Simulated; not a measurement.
The relaxed structure here is a generated cell of NbP: the first start was made by placing the elements on the sites of a structure type, and the end was not matched to a known phase here, so it may be hypothetical.

One stationary structure of NbP. The numbers are results of PBE (plane waves to 420 eV, PAW, scalar-relativistic), not measurements.

```xyz
6
Lattice="3.9102 0.0000 0.0000 0.0000 4.0397 3.1101 0.0000 -4.0397 3.1101" Properties=species:S:1:pos:R:3 pbc="T T T"
P      1.9551     0.0000     3.1082
P      1.9551    -1.5159     4.7615
P      1.9551     1.5159     4.7615
Nb     1.9551     0.0000     0.6606
Nb     0.0000    -1.5764     2.8773
Nb     0.0000     1.5764     2.8773
```

Q: Determine the symmetry and give the standard cell with its independent sites.

A: Space group Amm2 (No. 38); a = 3.910 Å, b = 8.079 Å, c = 6.220 Å, α = β = γ = 90.00°

```csv
atom,site,symmetry,x,y,z
P,2b,mm2,0.5000,0.5000,0.9997
P,4e,m..,0.5000,0.3124,0.2655
Nb,2b,mm2,0.5000,0.5000,0.6062
Nb,4d,m..,0.0000,0.1951,0.4626
```

Q: Give the shortest distances between elements (the closest pairs, up to four, under 3.6 Å).

A: P–P 2.24 Å; Nb–P 2.45 Å; Nb–Nb 3.15 Å.

| Property | Value |
|---|---|
| Volume per atom | 16.38 Å³ |
| Band gap | no gap (metallic) |
| Density of states at the Fermi level | about 0.72 states/eV/atom (0.05 eV Fermi–Dirac broadening, 12×10×10 k-mesh) |

No spin polarisation in the result.

It was reached from a disturbed copy of a P6/mmm (No. 191) cell (AFLOW prototype AB_hP6_191_f_ad (B35, as in CoSn)), against which it lies -0.22 eV/atom.
